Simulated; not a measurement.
Simulated powder pattern, Cu Kα, λ = 1.54184 Å (kinematic, ideal powder, no thermal factors, no anomalous dispersion; the 30 strongest lines at most, above 1 %, up to 2θ = 90°):

```
2θ (°)  I/Imax (%)
------  ----------
27.17          100
45.12           72
53.47           43
65.71           11
72.49           16
83.28           23
89.62           13
```

The pattern belongs to a structure relaxed with the unnamed program at the PBEsol level (PAW).

Problem. Which compound is it?
A) Ge, diamond
B) Pd, diamond
C) CoPdO2, R-3m (Co on 3b, Pd on 3a, O on 6c)
D) MoPd, rock salt

Solution. B, Pd, diamond

Problem. Give the lattice parameters.

Solution. a = 5.684 Å.

Space group Fd-3m (diamond). The start of the workflow was typed in or built on a structure type; neither database checked (COD, Materials Project) lists it. It is not the phase usual at ambient conditions (space group No. 225). The PBEsol relaxation kept the symmetry of its start. At this level the phase is mechanically unstable. No spin polarisation was allowed.

Potentials: the earlier of the program's two PAW sets. The files were generated under PBE; for other functionals the program regenerates the frozen cores, and for LDA and PBEsol the local potential too.
